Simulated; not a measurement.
The relaxed structure here is a generated cell of Pb: the first start was made by placing the elements on the sites of a structure type, and the end was not matched to a known phase here, so it may be hypothetical. Known forms of Pb include space group No. 225.

One stationary structure of Pb. Space group P6₃/mmc (No. 194), AFLOW prototype A_hP4_194_f (as in C). Method: PBE (plane waves to 420 eV, PAW, scalar-relativistic).

```cif
data_Pb4
_chemical_formula_sum 'Pb4'
_space_group_name_H-M_alt 'P63/mmc'
_space_group_IT_number 194
_space_group_name_Hall '-P 6c 2c'
_cell_length_a 4.97690
_cell_length_b 4.97690
_cell_length_c 8.19987
_cell_angle_alpha 90.000
_cell_angle_beta 90.000
_cell_angle_gamma 120.000
loop_
_atom_site_label
_atom_site_type_symbol
_atom_site_symmetry_multiplicity
_atom_site_Wyckoff_symbol
_atom_site_fract_x
_atom_site_fract_y
_atom_site_fract_z
_atom_site_occupancy
Pb1 Pb 4 f 0.33333 0.66667 0.06272 1
```

| Property | Value |
|---|---|
| Volume per atom | 43.97 Å³ |
| Shortest distances | Pb–Pb 3.05 Å |
| k-mesh | 11×11×6 |

No spin polarisation in the result.

The run could not lose the symmetry of its start, so the end can be a saddle point.
